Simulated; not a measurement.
Mg2Sn (antifluorite type, space group Fm-3m)

```yaml
crystal:
  lattice:
    - [0.00000, 3.38086, 3.38086]
    - [3.38086, 0.00000, 3.38086]
    - [3.38086, 3.38086, 0.00000]
  atoms:
    - { symbol: Sn, position: [0.00000, 0.00000, 0.00000] }
    - { symbol: Mg, position: [0.25000, 0.25000, 0.25000] }
    - { symbol: Mg, position: [0.75000, 0.75000, 0.75000] }
```

E(V) scan at fixed shape, V₀ the volume above. Symmetry pins the atoms to their sites.

Level of theory: r2SCAN (plane waves to 500 eV, PAW, scalar-relativistic). k mesh 12×12×12 (Γ-centred), Fermi-Dirac smearing 0.05 eV. Energies are smeared free energies. Stress and pressure are positive under compression. Mg2Sn was relaxed with its symmetry unable to fall. The zero of ΔE is the relaxed starting cell.

```json
[
 {"V (Å³/atom)": "24.217", "ΔE (meV/atom)": "withheld"},
 {"V (Å³/atom)": "24.603", "ΔE (meV/atom)": "8.1"},
 {"V (Å³/atom)": "24.990", "ΔE (meV/atom)": "3.5"},
 {"V (Å³/atom)": "25.376", "ΔE (meV/atom)": "0.8"},
 {"V (Å³/atom)": "25.763", "ΔE (meV/atom)": "0.0"},
 {"V (Å³/atom)": "26.149", "ΔE (meV/atom)": "0.8"},
 {"V (Å³/atom)": "26.535", "ΔE (meV/atom)": "3.2"},
 {"V (Å³/atom)": "26.922", "ΔE (meV/atom)": "6.9"},
 {"V (Å³/atom)": "27.308", "ΔE (meV/atom)": "12.0"}
]
```

Q: Fit a third-order Birch-Murnaghan form (E₀, V₀, B₀, B₀′ free) to the given rows and predict ΔE at V = 24.217.

A: Least squares on the 8 given rows: ΔE = E₀ + (9V₀B₀/16)·y²·[2 + (B₀′ − 4)y], y = (V₀/V)^(2/3) − 1, with V₀ = 25.759 Å³/atom, B₀ = 46.03 GPa (160.2 GPa = 1 eV/Å³; the term in eV is multiplied by 1000), B₀′ = 4.57, E₀ = -0.01 meV/atom; root-mean-square residual 0.02 meV/atom. At 24.217 the fit gives 14.9 meV/atom; the calculation gives 14.7 meV/atom, so the extrapolation is off by 0.2 (+1.4 %). For the pressure the fit gives 3.27 GPa against the computed 3.23 GPa.

(Under strain, the slope of the energy per volume gives the stress and its curvature an elastic modulus.)
